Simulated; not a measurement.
An input:

Input:
```yaml
crystal:
  lattice:
    - [0.0, 2.6900720572, 2.6900720572]
    - [2.6900720572, 0.0, 2.6900720572]
    - [2.6900720572, 2.6900720572, 0.0]
  atoms:
    - { symbol: Ni, position: [0.0, 0.0, 0.0] }
    - { symbol: Si, position: [0.25, 0.25, 0.25] }
    - { symbol: Si, position: [0.75, 0.75, 0.75] }
kpoints:
  mp_grid: { grid: [13, 13, 13] }
hamiltonian:
  xc: r2scan
  pseudopotentials: { kind: paw }
scf:
  occupations: { method: gaussian, width: 0.05 }
relax:
  f_tol: 0.01
  max_steps: 60
  cell: { stress_tol: 0.015 }
output: { eigenvalues: true }
```

Task: How many symmetry operations and irreducible k-points will the run report?

Result: 48 operations, 84 of 2197 k-points.

Task: With a cutoff of 500 eV, how many plane waves at Γ?

Result: 965.

It took very roughly 30 core-seconds on shared server cores.

Space group Fm-3m (fluorite or antifluorite type). Symmetry was held in the r²SCAN relaxation. The run is not spin-polarised.

Potentials: the later of the program's two PAW sets.

The program is a plane-wave DFT code.
